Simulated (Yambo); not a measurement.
```xyz
5
Lattice="-2.0679 2.0679 4.0456 2.0679 -2.0679 4.0456 2.0679 2.0679 -4.0456" Properties=species:S:1:pos:R:3 pbc="T T T"
F      0.0000     0.0000     6.1885
F      0.0000     0.0000     1.9027
F      0.0000     2.0679     0.0000
F      2.0679     0.0000     0.0000
Sn     0.0000     0.0000     0.0000
```

Response from Yambo on PBEsol (Quantum ESPRESSO, PseudoDojo norm-conserving, 84 Ry, with spin-orbit coupling) bands: 6×6×6 mesh, 116 bands, 3 Ry local-field block, 0.2 eV broadening.

Task: Give the static electronic dielectric constant without and with local fields along each axis.

Result: 
```json
[
 {"field along": "x", "ε(0), independent particles": "2.53", "ε(0), RPA with local fields": "2.47", "refractive index √ε": "1.57"},
 {"field along": "z", "ε(0), independent particles": "2.84", "ε(0), RPA with local fields": "2.42", "refractive index √ε": "1.56"}
]
```
Electronic (clamped-ion) response only. PBEsol gaps are usually too small, which raises these values. Convergence of the RPA response with its 6×6×6 mesh was not tested. x, y and z are Cartesian axes of the cell as given.

Geometry relaxed with PBE+D3(BJ).
